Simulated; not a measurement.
CaSe (rock salt, space group No. 225) at seven volumes, PBE (plane waves, PAW), scaled uniformly. One row is withheld.

| V (Å³/atom) | P (GPa) | gap on the k-mesh (eV) |
|---|---|---|
| 24.056 | 5.48 | 1.84 |
| 24.849 | ? | ? |
| 25.642 | 1.56 | 2.01 |
| 26.435 | 0.01 | 2.08 |
| 27.229 | -1.33 | 2.15 |
| 28.022 | -2.47 | 2.20 |
| 28.815 | -3.45 | 2.25 |

Problem. Fit the shown pressures and predict the withheld one.

Solution. P = (3/2)B₀(x^(7/2) − x^(5/2))[1 + (3/4)(B′ − 4)(x − 1)] with x = (V₀/V)^(2/3). Least squares on the six rows gives V₀ = 26.439 Å³/atom, B₀ = 47.8 GPa, B′ = 4.09. At V = 24.849, x = 1.0422 and P = 3.37 GPa. The run itself gave 3.37 GPa.

Problem. Do the same for the gap.

Solution. A parabola in y = ln(V/V₀) gives E_g = 2.08 + (2.2)y + (-3)y² eV; at y = -0.0620 that is 1.93 eV. The run gave 1.93 eV.

Space group Fm-3m (rock salt). Symmetry was held in the PBE relaxation. Spin–orbit coupling is left out wherever it is not named.

Potentials: the later of the program's two PAW sets.
